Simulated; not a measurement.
**Question.** ScAg (CsCl type, Pm-3m) is relaxed with the unnamed program at the r²SCAN level (PAW). What lattice parameters of the conventional cell result?

**Answer.** a = 3.415 Å.

The workflow started from a Materials Project entry (that database holds measured and hypothetical structures alike); the Crystallography Open Database files this formula in space group No. 221, but the cells were not matched. Whether it is the stable phase at ambient conditions was not checked. The cell was relaxed with r²SCAN under the symmetry of its start; its stability against distortions is not shown here. No spin polarisation was allowed.

Potentials: the later of the program's two PAW sets.
